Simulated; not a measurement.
An input:

Input:
```yaml
crystal:
  lattice:
    - [3.0404996043, 0.0, 0.0]
    - [-1.5202498022, 2.6331498975, 0.0]
    - [0.0, 0.0, 35.0]
  periodic: [true, true, false]
  atoms:
    - { symbol: H, position: [0.0, 0.0, 0.4354429087] }
    - { symbol: Ti, position: [0.3333333333, 0.6666666667, 0.463213874] }
    - { symbol: C, position: [0.6666666667, 0.3333333333, 0.4965266502] }
    - { symbol: Ti, position: [0.0, 0.0, 0.5288605868] }
    - { symbol: F, position: [0.3333333333, 0.6666666667, 0.5645570913] }
kpoints:
  mp_grid: { grid: [24, 24, 1] }
basis: { xc_grid: 2 }
hamiltonian:
  xc: pbe
  pseudopotentials: { kind: paw }
scf:
  occupations: { method: gaussian, width: 0.05 }
relax:
  f_tol: 0.002
  max_steps: 80
  cell: { stress_2d_tol: 0.01 }
output:
  eigenvalues: true
```

Problem. How many symmetry operations and irreducible k-points will the run report?

Solution. 6 operations, 61 of 576 k-points.

Problem. With a cutoff of 420 eV, how many plane waves at Γ?

Solution. 5409.

It took about 70 core-seconds (a rough figure) on shared server cores.

Space group P3m1 (Janus MXene-type). The layer was typed in or built on a layer type; whether it exists free-standing was not checked. The cell was relaxed with PBE under the symmetry of its start; whether a distortion lowers the energy is not shown. The run is not spin-polarised.

Potentials: the later of the program's two PAW sets.

The program is a plane-wave DFT code.
